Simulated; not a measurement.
Which arrangement of a defect in cubic perovskite BaZrO3 is lowest?

Calculated with an electronic-structure code (density functional theory, PAW, plane waves); no spin–orbit coupling unless a column names it. Supercell Ba8Zr8O25, charge 0, a = 8.362 Å, b = 8.362 Å, c = 8.362 Å, α = 90.00°, β = 90.00°, γ = 90.00°, the single k point (¼, ¼, ¼) without its symmetry partners. All starts hold the same atoms, so total energies compare directly. Each was relaxed with PBEsol in a fixed cell; other functionals are single points on PBEsol atoms.

Starts (places in fractions of the cell):
- start 1: O started in the widest void at (0.250, 0.500, 0.500)
- start 2: an added O started as a split pair with an O atom at (0.250, 0.250, 0.500)
- start 3: O started midway between two neighbours at (0.375, 0.375, 0.500)
- start 4: an added O started as a split pair with a Zr atom at (0.250, 0.250, 0.250)

Which start is likely to end lowest, and by about how much?

All starts ended in one structure, by their energies and neighbours.

| start | PBEsol energy above the lowest (eV) | r²SCAN energy above the lowest (eV) | moment (μB; PBEsol, r²SCAN) | nearest atoms at the end (Å) |
| --- | --- | --- | --- | --- |
| start 1 | 0.00 | 0.00 | 0 (no spin) | O 1.45, Zr 2.24, Zr 2.25, Ba 2.62 |
| start 2 | 0.00 | 0.00 | 0 (no spin) | O 1.45, Zr 2.24, Zr 2.24, Ba 2.62 |
| start 3 | 0.00 | 0.01 | 0 (no spin) | O 1.45, Zr 2.24, Zr 2.24, Ba 2.63 |
| start 4 | 0.00 | 0.01 | 0 (no spin) | O 1.45, Zr 2.24, Zr 2.25, Ba 2.62 |

In start 1, start 4 an atom moved over 1.2 Å, so the end is another structure than the start's name says. All ends ran without spin; a pair of light atoms that share a site can have a triplet below.

Nearest atoms count from the first placed atom, else from the first vacant site. Each end is a point of small forces, not tested as a minimum, and a lower structure may exist that no start reached. The ideal cubic host may itself distort, and open points of one kind can be equal by symmetry.

Wall times with 41 atoms in the input: r2SCAN single point (4 runs), 8.4 to 21 s each; PBEsol relaxation (4 runs), 28 to 59 s each. They ran on 8 threads of various Arm Neoverse and Intel Xeon processors. Launch command: `dft run in.yaml --threads 8 --pin off --max-ram 13300MiB --runs-dir r --events-out ev --progress --plain`. The times give a sense of scale, and aren't a controlled comparison. The machines were shared, and the program was a development build.
